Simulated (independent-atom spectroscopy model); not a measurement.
# CsGdMo₂O₈: electron backscattering and penetration

Material: CsGdMo₂O₈, density 4.886 g/cm³ (from a DFT-relaxed cell). Monte Carlo simulation with 6000 electron tracks, free-atom Dirac elastic cross sections and the Joy-Luo stopping power; no straggling, secondaries or channelling.

Beam tilt 0° from the normal.

```
beam (keV)  backscatter coefficient  mean exit energy / beam energy  depth holding 99 % of tracks (nm)  median deposition depth (nm)  radius holding 90 % of exits (nm)
         2                     0.31                            0.71                                 58                            17                                 25
        20                     0.35                            0.72                               1900                           580                               1000
        50                     0.37                            0.71                               8600                          2600                               4800
```

Run: 2.4 s of CPU time on 1 thread of Intel(R) Xeon(R) Processor @ 2.60GHz (shared host), peak memory 0.87 GiB.
